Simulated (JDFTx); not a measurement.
An input for a modified build of JDFTx (Ba(011), linear PCM (GLSSA13), water, 1 M NaF; bohr, hartree) and the course of its log:

```
lattice \
  9.5125222634 0.0000000000 0.0000000000 \
  0.0000000000 9.6032773621 0.0000000000 \
  0.0000000000 0.0000000000 44.5975365412
coords-type Lattice
ion Ba 0.7500000000 0.7477130071 -0.1644868754 0
ion Ba 0.2500000000 0.2475128020 -0.0538329820 0
ion Ba 0.7500000000 0.7470605840 0.0538329820 0
ion Ba 0.2500000000 0.2468603789 0.1644868754 0
ion-species pseudo/ba_pbe_v1.upf
elec-cutoff 20 100
elec-ex-corr gga-PBE
coulomb-interaction Slab 001
coulomb-truncation-embed 0 0 0
kpoint-folding 4 4 1
elec-smearing Fermi 0.01
elec-n-bands 30
electronic-scf nIterations 100 energyDiffThreshold 1e-08
fluid LinearPCM
pcm-variant GLSSA13
fluid-solvent H2O
fluid-cation Na+ 1
fluid-anion F- 1
fluid-minimize nIterations 400 knormThreshold 1e-12
wavefunction read vac.wfns
elec-initial-eigenvals vac.eigenvals
dump-name f0.$VAR
dump End State Ecomponents EigStats BandEigs Forces ElecDensity IonicPositions Fillings Kpoints Dtot FluidDebug BoundCharge FluidDensity
```

```
[one cycle in 5 is shown, and the last three; fluid-solver lines are left out]
	FillingsUpdate:  mu: -0.073053122  nElectrons: 40.000000
SCF: Cycle:  0   F: -102.732591554386502   dF: -4.147e-03   |Residual|: 1.343e-02   |deigs|: 1.003e-03
	FillingsUpdate:  mu: -0.051624083  nElectrons: 40.000000
SCF: Cycle:  5   F: -102.736875598625701   dF: +1.957e-03   |Residual|: 6.656e-03   |deigs|: 4.180e-03
	FillingsUpdate:  mu: -0.050289861  nElectrons: 40.000000
SCF: Cycle: 10   F: -102.738772063804916   dF: -2.515e-03   |Residual|: 5.290e-03   |deigs|: 1.461e-03
	FillingsUpdate:  mu: -0.054527035  nElectrons: 40.000000
SCF: Cycle: 15   F: -102.740044283363503   dF: -9.931e-04   |Residual|: 4.911e-03   |deigs|: 3.204e-03
	FillingsUpdate:  mu: -0.044162233  nElectrons: 40.000000
SCF: Cycle: 20   F: -102.735377387821543   dF: +5.060e-03   |Residual|: 6.804e-03   |deigs|: 1.264e-02
	FillingsUpdate:  mu: -0.053118227  nElectrons: 40.000000
SCF: Cycle: 25   F: -102.740112791633862   dF: +5.890e-04   |Residual|: 3.121e-03   |deigs|: 2.233e-03
	FillingsUpdate:  mu: -0.056134906  nElectrons: 40.000000
SCF: Cycle: 30   F: -102.741138532090332   dF: -1.108e-04   |Residual|: 2.574e-03   |deigs|: 2.489e-04
	FillingsUpdate:  mu: -0.061371657  nElectrons: 40.000000
SCF: Cycle: 35   F: -102.741133025620144   dF: +8.099e-04   |Residual|: 5.681e-03   |deigs|: 1.300e-03
	FillingsUpdate:  mu: -0.051951702  nElectrons: 40.000000
SCF: Cycle: 40   F: -102.738629014424831   dF: +4.104e-03   |Residual|: 4.797e-03   |deigs|: 8.536e-03
	FillingsUpdate:  mu: -0.062966336  nElectrons: 40.000000
SCF: Cycle: 45   F: -102.743579158899678   dF: -6.936e-03   |Residual|: 2.578e-03   |deigs|: 2.894e-03
	FillingsUpdate:  mu: -0.060706766  nElectrons: 40.000000
SCF: Cycle: 50   F: -102.742603283871887   dF: +1.725e-04   |Residual|: 2.415e-03   |deigs|: 8.891e-04
	FillingsUpdate:  mu: -0.061627375  nElectrons: 40.000000
SCF: Cycle: 55   F: -102.741452215367588   dF: +7.506e-04   |Residual|: 4.998e-03   |deigs|: 3.357e-04
	FillingsUpdate:  mu: -0.060569967  nElectrons: 40.000000
SCF: Cycle: 60   F: -102.741496145322799   dF: -3.688e-04   |Residual|: 4.080e-03   |deigs|: 2.126e-04
	FillingsUpdate:  mu: -0.062736233  nElectrons: 40.000000
SCF: Cycle: 65   F: -102.742640775471273   dF: -6.632e-05   |Residual|: 3.848e-03   |deigs|: 7.060e-04
	FillingsUpdate:  mu: -0.060676946  nElectrons: 40.000000
SCF: Cycle: 70   F: -102.742054110030637   dF: +1.624e-04   |Residual|: 3.409e-03   |deigs|: 3.799e-04
	FillingsUpdate:  mu: -0.065015588  nElectrons: 40.000000
SCF: Cycle: 75   F: -102.742458058501398   dF: -1.511e-04   |Residual|: 5.013e-03   |deigs|: 4.086e-03
	FillingsUpdate:  mu: -0.065519152  nElectrons: 40.000000
SCF: Cycle: 80   F: -102.743924847022072   dF: -5.459e-04   |Residual|: 4.509e-03   |deigs|: 7.014e-04
	FillingsUpdate:  mu: -0.061332119  nElectrons: 40.000000
SCF: Cycle: 85   F: -102.740996790883372   dF: +5.165e-04   |Residual|: 4.595e-03   |deigs|: 2.430e-04
	FillingsUpdate:  mu: -0.064565152  nElectrons: 40.000000
SCF: Cycle: 90   F: -102.743080686177734   dF: -5.606e-03   |Residual|: 4.734e-03   |deigs|: 1.376e-03
	FillingsUpdate:  mu: -0.061124932  nElectrons: 40.000000
SCF: Cycle: 95   F: -102.740538594303089   dF: +1.326e-03   |Residual|: 5.085e-03   |deigs|: 1.066e-03
	FillingsUpdate:  mu: -0.058989848  nElectrons: 40.000000
SCF: Cycle: 97   F: -102.738640945913289   dF: +1.678e-03   |Residual|: 6.091e-03   |deigs|: 1.353e-03
	FillingsUpdate:  mu: -0.058748035  nElectrons: 40.000000
SCF: Cycle: 98   F: -102.737691698935166   dF: +9.492e-04   |Residual|: 6.652e-03   |deigs|: 3.104e-04
	FillingsUpdate:  mu: -0.055190095  nElectrons: 40.000000
SCF: Cycle: 99   F: -102.730747683072437   dF: +6.944e-03   |Residual|: 9.861e-03   |deigs|: 3.583e-03
SCF: None of the convergence criteria satisfied after 100 iterations.
IonicMinimize: Iter:   0  F: -102.730747683072437  |grad|_K:  0.000e+00
IonicMinimize: Converged (|grad|_K<1.000000e-04).
```

This run gave no converged result. The electronic loop ended without meeting its threshold, so the last energy, levels and forces aren't results.
